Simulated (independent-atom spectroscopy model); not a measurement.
## Electron backscattering and penetration of YbMg₂Cu₉

Material: YbMg₂Cu₉, density 7.585 g/cm³ (from a DFT-relaxed cell). Monte Carlo simulation with 6000 electron tracks, free-atom Dirac elastic cross sections and the Joy-Luo stopping power; no straggling, secondaries or channelling.

Input settings:

```yaml
task: "sem"
elements: ["Yb", "Mg", "Cu"]
counts: [1, 2, 9]
density: 7.585   # g/cm^3
beam_energy: [2, 10, 20]   # keV
tilt: 60   # deg
```

Beam tilt 60° from the normal.

```tsv
beam (keV)	backscatter coefficient	mean exit energy / beam energy	depth holding 99 % of tracks (nm)	median deposition depth (nm)	radius holding 90 % of exits (nm)
2	0.48	0.73	31	7.0	19
10	0.51	0.78	350	90	220
20	0.54	0.79	1100	290	680
```

Run: 0.71 s of CPU time on 1 thread of Intel(R) Xeon(R) Processor @ 2.60GHz (shared host), peak memory 0.87 GiB.
